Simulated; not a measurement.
Ge2Mo (MoSi2 or CaC2 type, I4/mmm) under volume change, the unnamed program at the PBE level (PAW), shape and atoms relaxed at each volume.

| V (Å³/atom) | E − E(relaxed) (meV/atom) | P (GPa) |
|---|---|---|
| 13.991 | 74.9 | 19.00 |
| 14.452 | 31.3 | 11.54 |
| 14.913 | 7.4 | 5.27 |
| 15.374 | 0.0 | 0.00 |
| 15.835 | 6.5 | -4.42 |
| 16.297 | 24.8 | -8.12 |
| 16.758 | 52.7 | -11.21 |

Question: What does a third-order Birch–Murnaghan fit give for V₀, B₀ and B′?

Answer: V₀ = 15.37 Å³/atom, B₀ = 160 GPa, B′ = 4.8.

The first step of the workflow began from a Materials Project structure, measured or hypothetical; the Crystallography Open Database copy checked does not list it. COD files the formula under space group No. 62, so this cell is another polymorph or a model. Its standing as an ambient phase is unchecked. Symmetry was held in the PBE relaxation; its stability against distortions is not shown here. The run is not spin-polarised.

Potentials: the later of the program's two PAW sets.
